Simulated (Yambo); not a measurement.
G0W0@PBEsol for a free-standing MoSe₂ monolayer (symmetry P-6m2, slab cell 16.3 Å high) in Yambo. Reference settings: 6×6×1 Γ-centred k mesh, bands 12 to 114 and a 7 Ry block in the screening, 114 bands in G with the Bruneval-Gonze terminator, plasmon pole fitted at 27.2 eV, slab-truncated Coulomb interaction, stochastic integration of W near q = 0. The PBEsol gap K → K on this mesh is 1.58 eV; G0W0 gaps are taken between the same points.

With and without the terminator, as bands are cut:

```csv
bands in G (in W),"gap, terminator (eV)","gap, none (eV)","valence shift, terminator (eV)","valence shift, none (eV)"
50 (114),2.362,2.467,-0.027,0.615
77 (114),2.358,2.441,-0.080,0.353
114 (114),2.352,2.410,-0.113,0.157
```

Over this range the gap spans 0.010 eV with the terminator and 0.057 eV without, the valence shift 0.086 eV and 0.458 eV. Neither column has reached its limit for certain.

The standard potential for Se keeps a d shell in the valence without the s and p states of that shell. In tests on such compounds this moved G0W0 gaps by up to about 0.9 eV, so absolute quasiparticle energies here are unreliable; differences between settings are what counts.

Spin-orbit coupling is not included.

Geometry relaxed with PBEsol; primitive cell a = 3.268 Å, b = 3.268 Å, c = 16.300 Å, α = 90.00°, β = 90.00°, γ = 120.00°.

A shift is the quasiparticle energy of the state minus its PBEsol energy.
